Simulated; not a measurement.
CoO:
```yaml
crystal:
  lattice:
    - [2.74817, 0.00000, 0.00000]
    - [-1.37409, 2.37999, 0.00000]
    - [0.00000, 0.00000, 5.35195]
  atoms:
    - { symbol: Co, position: [0.00000, 0.00000, 0.00000] }
    - { symbol: Co, position: [0.00000, 0.00000, 0.50000] }
    - { symbol: O, position: [0.33333, 0.66667, 0.25000] }
    - { symbol: O, position: [0.66667, 0.33333, 0.75000] }
```
The run is spin-polarised; directions of the spins, atom by atom: ↑ ↓ 0 0.

Relaxed with PBEsol.

### Question
Which orbitals make up the states near the Fermi level in plane-wave PAW PBEsol?

### Answer
Within 0.5 eV of the Fermi level: Co 3d 88 %, O 2p 11 %. Projections are on Löwdin-orthogonalised atomic valence shells; empty p or d shells of many metals are not among them.

### Question
Tabulate the density of states.

### Answer
States/eV per cell of 4 atoms, in 0.25 eV bins, energy from the Fermi level.

```
E (eV)  total  Co 3d  O 2p  Co 4s
------  -----  -----  ----  -----
-7.85    2.59   0.41  1.80   0.32
-7.60    3.75   0.60  2.62   0.43
-7.35    2.54   0.40  1.84   0.22
-7.10    2.06   0.39  1.48   0.12
-6.85    1.19   0.27  0.82   0.06
-6.60    3.36   0.97  2.25   0.06
-6.35    4.43   1.25  3.02   0.05
-6.10    4.29   1.01  3.11   0.05
-5.85    2.66   0.67  1.90   0.03
-5.60    4.25   1.19  2.94   0.03
-5.35    4.27   1.47  2.72   0.02
-5.10    3.06   1.12  1.88   0.01
-4.85    1.57   0.49  1.04   0.01
-4.60    1.53   0.44  1.05   0.00
-4.35    1.37   0.41  0.93   0.00
-4.10    1.10   0.34  0.75   0.00
-3.85    0.52   0.22  0.29   0.00
-3.60    1.37   1.10  0.25   0.01
-3.35    2.24   1.85  0.34   0.02
-3.10    2.24   1.87  0.33   0.02
-2.85    1.83   1.59  0.21   0.01
-2.60    3.88   3.37  0.43   0.03
-2.35    5.23   4.68  0.42   0.06
-2.10    4.71   4.27  0.33   0.04
-1.85    8.27   7.17  0.93   0.05
-1.60    5.16   4.22  0.79   0.03
-1.35    3.78   2.83  0.82   0.02
-1.10    1.79   1.28  0.46   0.01
-0.85    4.50   3.53  0.81   0.03
-0.60    4.24   3.47  0.66   0.03
-0.35    3.89   3.23  0.58   0.03
-0.10    3.58   3.10  0.43   0.02
0.15     4.80   4.39  0.36   0.02
0.40     2.81   2.59  0.19   0.01
0.65     0.38   0.30  0.03   0.02
0.90     1.22   0.94  0.16   0.05
1.15     3.57   2.74  0.65   0.06
1.40     5.54   4.14  1.26   0.03
1.65     3.49   2.56  0.82   0.02
1.90     1.81   1.29  0.45   0.03
2.15     0.04   0.00  0.00   0.02
2.40     0.06   0.00  0.01   0.03
2.65     0.07   0.00  0.01   0.04
2.90     0.09   0.01  0.01   0.04
3.15     0.11   0.01  0.02   0.05
3.40     0.13   0.01  0.03   0.06
3.65     0.16   0.01  0.03   0.08
3.90     0.19   0.01  0.04   0.09
4.15     0.22   0.01  0.05   0.11
4.40     0.26   0.01  0.06   0.13
4.65     0.31   0.01  0.07   0.16
```

Space group P6_3/mmc (NiAs type). The start of the workflow was typed in or built on a structure type; neither database checked (COD, Materials Project) lists it. It is not the phase usual at ambient conditions (space group No. 225). Symmetry was held in the PBEsol relaxation, as lowered by the spin order; whether a distortion lowers the energy is not shown. Spin order of the final state: antiferromagnetic, chosen from 5 collinear starts compared on coarse meshes (ties went to the first, and starts can fall back to one state), not a proven ground state. No Hubbard U is applied. The compound may be a true metal, but semilocal functionals without U, or a wrong spin order, can also close a gap.

Potentials: the earlier of the program's two PAW sets. The files were generated under PBE; for other functionals the program regenerates the frozen cores, and for LDA and PBEsol the local potential too.
